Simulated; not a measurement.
## Relaxation: YbMg₂Bi₂

Run with:

```bash
dft run input.yaml --threads 2 --pin off --max-ram 4096MiB --backend cpu --events-out ev --progress --plain --runs-dir out
```

The input file (plane waves):

```yaml
crystal:
  lattice:
    - [2.356492, 4.186437, 0.100905]
    - [-2.279839, 4.142181, 0.095653]
    - [0.008498, 0.18359, 7.781762]
  atoms:
    - { symbol: Yb, position: [0.947406, 0.002095, 0.99674] }
    - { symbol: Bi, position: [0.639326, 0.732787, 0.238178] }
    - { symbol: Bi, position: [0.324914, 0.390672, 0.74948] }
    - { symbol: Mg, position: [0.650911, 0.688563, 0.645831] }
    - { symbol: Mg, position: [0.294784, 0.367395, 0.311638] }
kpoints:
  mp_grid: { grid: [5, 5, 3], shift: [0.5, 0.5, 0.5] }
magnetization:
  spin_polarized: true
scf:
  occupations: { method: fermi_dirac }
  lower_state_search: "off"
hamiltonian:
  pseudopotentials: { kind: paw }
  xc: pbe
  hubbard:
    projectors: all-electron-ortho-atomic
    sites: [{ species: Yb, l: f, u_eff: 2.62 }]
basis:
  ecutwfc: 420
  fft_grid_basis: typed
relax:
  max_steps: 60
  cell: { p_target: 20.0 }
  f_tol: 0.03
output:
  forces: true
  stress: true
  eigenvalues: true
  bader: false
  populations: true
  elf: true
  write_potential: true
  volumetric_format: npy
  dos:
    e_range: [-12, 8]
    de: 0.05
    projected: { site_lists: { Bi: [Bi], Mg: [Mg], Yb: [Yb] } }
checkpoint:
  read: saved_state
```

Origin of the cell: a strained cell with displaced atoms, so it need not be a known compound.

The smearing width isn't typed, so it takes its default of 0.1 eV.

The saved state is a converged single point of the same cell.

Excerpt of the output:

```
SCF iter   1: F=—  HF=-42437.422594 eV  Δρ=1.01e-3  dr2=3.71e-3  dr2_m=0.00e0  M=0.000 μB ∫|m|=0.000 μB
SCF iter   2: F=—  HF=-42437.425298 eV  Δρ=5.44e-4  dr2=8.33e-4  dr2_m=0.00e0  M=0.000 μB ∫|m|=0.000 μB
SCF iter   3: F=—  HF=-42437.426069 eV  Δρ=4.27e-4  dr2=4.82e-4  dr2_m=0.00e0  M=0.000 μB ∫|m|=0.000 μB
SCF iter   4: F=—  HF=-42437.428367 eV  Δρ=5.15e-5  dr2=2.12e-5  dr2_m=0.00e0  M=0.000 μB ∫|m|=0.000 μB
SCF iter   5: F=—  HF=-42437.428380 eV  Δρ=2.66e-5  dr2=5.25e-6  dr2_m=0.00e0  M=0.000 μB ∫|m|=0.000 μB
SCF iter   6: F=—  HF=-42437.428380 eV  Δρ=6.60e-6  dr2=3.91e-7  dr2_m=0.00e0  M=0.000 μB ∫|m|=0.000 μB
SCF iter   7: F=—  HF=-42437.428381 eV  Δρ=3.48e-6  dr2=1.27e-7  dr2_m=0.00e0  M=0.000 μB ∫|m|=0.000 μB
SCF iter   8: F=-42437.428381 eV  HF=-42437.428381 eV  Δρ=9.83e-7  dr2=1.19e-8  dr2_m=0.00e0  M=0.000 μB ∫|m|=0.000 μB
relax step   1: F+E_penalty+E_count = -42437.428381 eV  Δ(F+E_penalty+E_count) = +0.000e0 eV  max|allowed force component| = 1.600e0 eV/Å  Δτ_max = 0.0000 Å  P = +2.901 GPa  Ω = 150.146 Å³  ( […]
relax step   2: F+E_penalty+E_count = -42437.334476 eV  Δ(F+E_penalty+E_count) = +9.391e-2 eV  max|allowed force component| = 1.011e0 eV/Å  Δτ_max = 0.1015 Å  P = +8.454 GPa  Ω = 132.380 Å³ […]
relax step   3: F+E_penalty+E_count = -42436.702769 eV  Δ(F+E_penalty+E_count) = +6.317e-1 eV  max|allowed force component| = 7.533e-1 eV/Å  Δτ_max = 0.1192 Å  P = +15.908 GPa  Ω = 119.050 Å³ […]
relax step   4: F+E_penalty+E_count = -42435.857192 eV  Δ(F+E_penalty+E_count) = +8.456e-1 eV  max|allowed force component| = 3.735e-1 eV/Å  Δτ_max = 0.1566 Å  P = +22.999 GPa  Ω = 110.624 Å³ […]
relax step   5: F+E_penalty+E_count = -42436.300716 eV  Δ(F+E_penalty+E_count) = -4.435e-1 eV  max|allowed force component| = 3.076e-2 eV/Å  Δτ_max = 0.0349 Å  P = +19.762 GPa  Ω = 113.824 Å³ […]
relax step   6: F+E_penalty+E_count = -42436.270907 eV  Δ(F+E_penalty+E_count) = +2.981e-2 eV  max|allowed force component| = 1.145e-2 eV/Å  Δτ_max = 0.0089 Å  P = +19.985 GPa  Ω = 113.581 Å³ […]
relax step   7: F+E_penalty+E_count = -42436.266267 eV  Δ(F+E_penalty+E_count) = +4.640e-3 eV  max|allowed force component| = 1.138e-2 eV/Å  Δτ_max = 0.0000 Å  P = +19.958 GPa  Ω = 113.581 Å³  stress off target by 7.86e-2 GPa […]
relax step   8: F+E_penalty+E_count = -42436.261177 eV  Δ(F+E_penalty+E_count) = +5.090e-3 eV  max|allowed force component| = 1.131e-3 eV/Å  Δτ_max = 0.0027 Å  P = +19.999 GPa  Ω = 113.540 Å³ […]
relax step   9: F+E_penalty+E_count = -42436.261171 eV  Δ(F+E_penalty+E_count) = +5.992e-6 eV  max|allowed force component| = 1.127e-3 eV/Å  Δτ_max = 0.0000 Å  P = +19.999 GPa  Ω = 113.540 Å³  stress off target by 6.26e-3 GPa […]
SCF 9 converged in 6 iterations: F = -42436.261171 eV  dr2 = 2.64e-11
basis re-selected at this cell: Δ(F+E_penalty+E_count) = +5.992e-6 eV, ΔP = -0.000 GPa vs the last step (what re-selecting the basis moved, of the pressure what is left beyond the Pulay corre […]
SCF converged after 6 iterations
Magnetization: 0.0000 μB (37.0000 up, 37.0000 down)
Absolute magnetization: 0.0000 μB (∫|ρ↑−ρ↓|)
Spin contamination: 0.0000 ħ² per cell (⟨S²⟩ above its minimum at these occupations)
Per-site moments (μB) at R_I (Å): [(0.0, 1.222744), (0.0, 1.115448), (0.0, 1.115444), (0.0, 1.115444), (0.0, 1.115448)]
Free energy (F): -42436.261171 eV
Harris-Foulkes:  -42436.261171 eV  (|F-HF|=5.09e-11)
Internal energy: -42436.245856 eV  (E = F + TS)
E sigma→0 (E₀):  -42436.253514 eV
Entropy (-TS):   -0.015315 eV (-3.063 meV/atom)
Fermi energy:    12.877521 eV
--- Per-component energies (eV) ---
  E_band       = -668.737627
  E_kinetic    = 1134.792497
  E_local      = -12283.693120  (includes V_loc(G=0)·N_el)
  E_nonlocal   = 1859.060965
  E_hartree    = 4865.534438
  E_xc         = -531.516178
  E_vxc        = -577.836761  (∫ρ·V_xc dr)
  E_hubbard    = 0.124496  (on-site DFT+U / exact-exchange correction)
  E_vhub       = -17.965542  (the Hubbard potential's part of the band-sum identity)
  E_paw        = -29268.171244  (= ΣΔE_a)
  E_vpaw       = -514.163577  (= ΣTr[D̂ρ^β])
  E_aug_tail   = -0.000868  (compensation charges beyond the density's cutoff)
  E_ewald      = -8212.376842
  E_smearing   = -0.015315  (= −TS)
  Σ components = -42436.261171   (vs F -42436.261171, Δ=0.00e0)
--- Forces (eV/Å), atoms counted from 1 ---
  atom   1  Yb     0.000007    -0.000039    -0.000005
  atom   2  Bi    -0.000367     0.001127    -0.000361
  atom   3  Bi     0.000379    -0.001127     0.000427
  atom   4  Mg    -0.000049    -0.000087     0.000005
  atom   5  Mg     0.000030     0.000126    -0.000067
  max |Σ_I F_I| component: 3.59e-8 eV/Å
--- Stress (GPa, compression-positive) ---
       20.001284       0.000266      -0.000928
        0.000266      19.996610       0.004028
       -0.000928       0.004027      19.999621
  P = ⅓ Tr σ = 19.9992 GPa (199.992 kbar)
Occupation matrices written to <dir>
--- Relaxed structure (7 steps of the walk, 7 accepted, 2 SCFs on fresh bases) ---
  F+E_penalty+E_count = -42436.261171 eV   max|allowed force component| = 1.127e-3 eV/Å   (the final SCF, on the basis selected at the relaxed cell)
  cell:  # Å, volume = 113.5397 Å³
    - [2.209122, 3.769337, -0.010387]
    - [-2.208714, 3.769719, -0.010263]
    - [0.000285, -0.014016, 6.817947]
  atoms:
    - { symbol: Yb, position: [0.971469, 0.036303, 0.988373] }
    - { symbol: Bi, position: [0.637573, 0.702377, 0.216161] }
    - { symbol: Bi, position: [0.305363, 0.370228, 0.760585] }
    - { symbol: Mg, position: [0.640416, 0.705284, 0.620792] }
    - { symbol: Mg, position: [0.302520, 0.367320, 0.355956] }
--- Löwdin populations: 5 sites ---
  site symbol       q [e]    m [muB]
     0     Yb     24.4473     0.0000
     1     Bi     15.9884     0.0000
     2     Bi     15.9884     0.0000
     3     Mg      8.6062     0.0000
     4     Mg      8.6062     0.0000
  spilling = 0.004910 (of n_electrons = 74.000000)
```

Before:

Space group P1 (No. 1); the run's cell has a = 4.805 Å, b = 4.729 Å, c = 7.784 Å, α = 87.69°, β = 87.59°, γ = 58.19°. Shortest distances: Bi–Mg 2.63 Å, Bi–Yb 2.98 Å, Mg–Yb 3.50 Å.

The relaxed structure.

Space group C2/m (No. 12); the run's cell has a = 4.369 Å, b = 4.369 Å, c = 6.818 Å, α = 90.24°, β = 90.24°, γ = 60.74°. Shortest distances: Bi–Mg 2.70 Å, Bi–Yb 2.96 Å, Mg–Mg 3.11 Å, Mg–Yb 3.53 Å.

```yaml
Enthalpy_lowered_by: 680.5 meV/atom
Volume_change: -24.38 %
Final_pressure: 20.00 GPa
Relaxation_steps_listed: 9
```

Caveats: no spin-orbit coupling, though heavy elements are present; spin is on but no moment was typed.

Time: 110 s on 2 threads of Intel(R) Xeon(R) Platinum 8488C (Sapphire Rapids) (shared host), peak memory 0.83 GiB, from a saved density.
